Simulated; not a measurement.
Data:

InP:
```xyz
8
Lattice="7.1744 0.0000 0.0000 0.0000 7.1744 0.0000 0.0000 0.0000 4.1630" Properties=species:S:1:pos:R:3 pbc="T T T"
In     2.3088     4.8656     0.0000
In     4.8656     2.3088     0.0000
In     5.8960     5.8960     2.0815
In     1.2784     1.2784     2.0815
P      2.2907     2.2907     0.0000
P      4.8837     4.8837     0.0000
P      1.2965     5.8779     2.0815
P      5.8779     1.2965     2.0815
```

This is the PBEsol-relaxed structure.

**Question.** All from PBEsol (plane waves, PAW), unless another level is named. Give the Born charges (a third of the trace).

**Answer.** In +2.37, P -2.37 e.

**Question.** Next, the electronic dielectric constant ε∞ (DFPT)?

**Answer.** 10.5 (xx = yy), 10.3 (zz).

Space group P4_2/mnm. The start of the workflow was typed in or built on a structure type; neither database checked (COD, Materials Project) lists it. It is not the phase usual at ambient conditions (space group No. 216). The PBEsol relaxation kept the symmetry of its start; of distortions, only those at the zone centre were tested. The volume moved by 20 % from the start of the relaxation. Spin–orbit coupling is left out wherever it is not named.

Potentials: the later of the program's two PAW sets.
